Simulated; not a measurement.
Polymorphs of Ta2O5, each relaxed with PBEsol in a plane-wave PAW code:

A: Pmmm
a = 3.669 Å, b = 3.858 Å, c = 6.432 Å, α = β = γ = 90.00°

```json
[
 {"atom": "Ta", "site": "1d", "symmetry": "mmm", "x": "0.5000", "y": "0.0000", "z": "0.5000"},
 {"atom": "Ta", "site": "1a", "symmetry": "mmm", "x": "0.0000", "y": "0.0000", "z": "0.0000"},
 {"atom": "O", "site": "1h", "symmetry": "mmm", "x": "0.5000", "y": "0.5000", "z": "0.5000"},
 {"atom": "O", "site": "2q", "symmetry": "mm2", "x": "0.0000", "y": "0.0000", "z": "0.3207"},
 {"atom": "O", "site": "1e", "symmetry": "mmm", "x": "0.0000", "y": "0.5000", "z": "0.0000"},
 {"atom": "O", "site": "1b", "symmetry": "mmm", "x": "0.5000", "y": "0.0000", "z": "0.0000"}
]
```

B: Cmmm
a = 3.8393 Å, b = 13.0025 Å, c = 3.8588 Å, α = 90.00°, β = 90.00°, γ = 90.00°

| atom | site | symmetry | x | y | z |
|---|---|---|---|---|---|
| Ta | 4i | m2m | 0.0000 | 0.1461 | 0.0000 |
| O | 4j | m2m | 0.5000 | 0.3505 | 0.5000 |
| O | 4i | m2m | 0.0000 | 0.3149 | 0.0000 |
| O | 2a | mmm | 0.0000 | 0.0000 | 0.0000 |

### Question
Order them by energy per atom at 0 K (lowest first) at the level PBEsol.

### Answer
B (+0 meV/atom), A (+322 meV/atom)

### Question
Give each one's gap.

### Answer
A 0.32 eV; B 2.17 eV.

Standing as an ambient phase not checked: A; B. Unstable at this level: A. All cells were relaxed under the symmetry of their starts (and spin orders); stability against distortions was not tested throughout. Rows with no word on spin ran without spin polarisation. Scalar-relativistic: spin–orbit coupling is off unless named, which matters more the heavier the elements.

Energies hold the estimated change up to a 700 eV cutoff; steps of a few meV lie near the error of the meshes.

Potentials: the earlier of the program's two PAW sets. The files were generated under PBE; for other functionals the program regenerates the frozen cores, and for LDA and PBEsol the local potential too.
